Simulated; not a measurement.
Cs₂NaScF₆:
```yaml
crystal:
  lattice:
    - [0.00000, 4.29328, 4.29328]
    - [4.29328, 0.00000, 4.29328]
    - [4.29328, 4.29328, 0.00000]
  atoms:
    - { symbol: Cs, position: [0.75000, 0.75000, 0.75000] }
    - { symbol: Cs, position: [0.25000, 0.25000, 0.25000] }
    - { symbol: Na, position: [0.50000, 0.50000, 0.50000] }
    - { symbol: Sc, position: [0.00000, 0.00000, 0.00000] }
    - { symbol: F, position: [0.76687, 0.23313, 0.23313] }
    - { symbol: F, position: [0.23313, 0.76687, 0.76687] }
    - { symbol: F, position: [0.23313, 0.76687, 0.23313] }
    - { symbol: F, position: [0.76687, 0.23313, 0.76687] }
    - { symbol: F, position: [0.23313, 0.23313, 0.76687] }
    - { symbol: F, position: [0.76687, 0.76687, 0.23313] }
```

x, y and z are the axes in which the lattice vectors are written.

Give the high-frequency dielectric tensor and the Born effective charge tensors of the independent atoms from DFPT, plane-wave PAW LDA.


ε∞:
```
2.51  0.00  0.00
0.00  2.51  0.00
0.00  0.00  2.51
```
Z* of atom 1 (Cs), rows: field, columns: displacement, in e:
```
1.39  0.00  0.00
0.00  1.39  0.00
0.00  0.00  1.39
```
Z* of atom 3 (Na), rows: field, columns: displacement, in e:
```
1.22  0.00  0.00
0.00  1.22  0.00
0.00  0.00  1.22
```
Z* of atom 4 (Sc), rows: field, columns: displacement, in e:
```
3.40  0.00  0.00
0.00  3.40  0.00
0.00  0.00  3.40
```
Z* of atom 5 (F), rows: field, columns: displacement, in e:
```
-1.57   0.00   0.00
 0.00  -1.06   0.00
 0.00   0.00  -1.06
```


Space group Fm-3m. The first step of the workflow began from a Materials Project structure, measured or hypothetical; the Crystallography Open Database copy checked does not list it. Its standing as an ambient phase is unchecked. Symmetry was held in the LDA relaxation; phonons on a q-mesh show no instability. No spin polarisation was allowed. Spin–orbit coupling is left out wherever it is not named.

Potentials: the later of the program's two PAW sets.
